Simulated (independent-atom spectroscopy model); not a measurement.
# Electron backscattering and penetration of SrYb₂O₄

Material: SrYb₂O₄, density 8.121 g/cm³ (from a DFT-relaxed cell). Monte Carlo simulation with 6000 electron tracks, free-atom Dirac elastic cross sections and the Joy-Luo stopping power; no straggling, secondaries or channelling.

Beam tilt 30° from the normal.

| beam (keV) | backscatter coefficient | mean exit energy / beam energy | depth holding 99 % of tracks (nm) | median deposition depth (nm) | radius holding 90 % of exits (nm) |
| --- | --- | --- | --- | --- | --- |
| 3 | 0.40 | 0.73 | 67 | 18 | 32 |
| 15 | 0.44 | 0.75 | 740 | 210 | 410 |
| 25 | 0.44 | 0.76 | 1700 | 470 | 910 |

Run: 1.3 s of CPU time on 1 thread of Intel(R) Xeon(R) Processor @ 2.60GHz (shared host), peak memory 0.87 GiB.
